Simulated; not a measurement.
ErAg:
```yaml
crystal:
  lattice:
    - [3.59473, 0.00000, 0.00000]
    - [0.00000, 3.59473, 0.00000]
    - [0.00000, 0.00000, 3.59473]
  atoms:
    - { symbol: Er, position: [0.50000, 0.50000, 0.50000] }
    - { symbol: Ag, position: [0.00000, 0.00000, 0.00000] }
```

Relaxed with r²SCAN. Special points in fractions of this cell's reciprocal vectors: Γ (0.000, 0.000, 0.000); X (0.000, 0.500, 0.000); M (0.500, 0.500, 0.000); R (0.500, 0.500, 0.500).

Task: List the band energies nearest the Fermi level at these points for r²SCAN (plane waves, PAW).

Result: In eV from the Fermi level; about four levels below and three above (degenerate sets whole), none deeper than 8.9 eV; points with the same levels are listed once.

```csv
k,below,above
Γ ↑,-4.44 -4.44 -4.44 -4.41,0.89 0.89 5.04 5.04 5.04
X ↑,-4.33 -4.25 -3.56 -2.64,0.52 1.93 1.93
M ↑,-4.44 -4.44 -4.40 -2.37,0.29 0.29 1.11
R ↑,-4.44 -4.44 -4.44 -1.50 -1.50 -1.50,2.54 6.33 6.33
Γ ↓,-3.32 -3.32 -3.32 -3.32,0.15 0.15 0.15
X ↓,-3.25 -3.25 -3.25 -2.52,0.16 0.21 0.25
M ↓,-3.27 -2.29 -0.14 -0.07,0.26 0.71 0.72
R ↓,-3.32 -3.32 -3.32 -1.36 -1.36 -1.36,0.22 0.22 0.22
```

Space group Pm-3m (CsCl type). The first step of the workflow began from a Materials Project structure, measured or hypothetical; the Crystallography Open Database files this formula in space group No. 221, but the cells were not matched. Its standing as an ambient phase is unchecked. The cell was relaxed with r²SCAN under the symmetry of its start; whether a distortion lowers the energy is not shown. The run started spin-polarised. The final state is ferromagnetic, the only order run, not a proven ground state. The 4f shell is in the valence, and the state reached may lie above the lowest one. Other orbital occupations within this spin state were not tried. No Hubbard U is applied. Spin–orbit coupling is left out wherever it is not named.

Potentials: the later of the program's two PAW sets.
